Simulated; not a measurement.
Clean, relaxed (010) surface of P, space group Cmce (No. 64) (top face towards +c; atoms held fixed, by place in the list: 1, 2, 3, 4):

```xyz
8
Lattice="3.3225 0.0000 0.0000 0.0000 4.1669 0.0000 0.0000 0.0000 24.2641" Properties=species:S:1:pos:R:3 pbc="T T T"
P     1.6613    3.8673    8.5000
P     0.0000    2.3830    8.5000
P     1.6613    0.2996   10.6684
P     0.0000    1.7838   10.6684
P     0.0000    3.8661   13.5871
P     1.6613    2.3842   13.5871
P     0.0000    0.3052   15.7506
P     1.6613    1.7783   15.7506
```

Computed with DFT PBE+D3(BJ), scalar-relativistic, plane waves, PAW. Cutoff 420 eV; k points 9×7×1 on the computed 8-atom cell (Γ-centred); Gaussian smearing, width 0.10 eV; no spin polarisation. A dipole correction removes the field between periodic images along c.

Cu (atom) is adsorbed on the top face, one adsorbate per 13.8 Å², and relaxed from 3 starting sites (fractions of a and b). The adsorption energy is E(slab + adsorbate) − E(slab) − E(free adsorbate, spin-polarised where open-shell). Heights count from the highest slab atom after relaxation. Δp counts per cell along +c. Bonded neighbours lie within 1.25 times the sum of covalent radii (1.35 for H) and, on that scale, within 12 % of the closest. With the adsorbate the cell is lengthened along c to keep the vacuum.

```csv
start,ends at,E_ads (eV),height (Å),shortest contact,Δp (e·Å)
"top (P) at (0.00, 0.07)","(0.00, 0.58), 3 bonded neighbours (P)",-2.66,1.30,Cu–P 2.19 Å,+0.043
"hollow (P-P-P) at (0.50, 0.86)","(0.50, 0.90), 3 bonded neighbours (P)",-2.66,1.30,Cu–P 2.19 Å,+0.042
"bridge (P-P) at (0.25, 0.75)","(0.25, 0.75), 2 bonded neighbours (P)",-2.56,1.55,Cu–P 2.21 Å,+0.029
```


Each end is the local minimum or symmetric point that its start leads to. The slab is only 7.3 Å thick, so the energies aren't converged with thickness.

Wall times, where recorded: PBE+D3(BJ) single point, 49 s; PBE+D3(BJ) cell relaxation (4 atoms), 1.7 min; PBE+D3(BJ) relaxation (4 runs, 8 to 9 atoms), 1.7 to 20 min each. They ran on one thread of various Arm Neoverse and Intel Xeon processors (where recorded). Launch command of the longest: `dft run input.yaml --threads 1 --pin off --max-ram 2560MiB --backend cpu --events-out ev --progress --plain --runs-dir out`. Each time covers all that its run computed. Some hosts were shared with other jobs. The program was a development build.
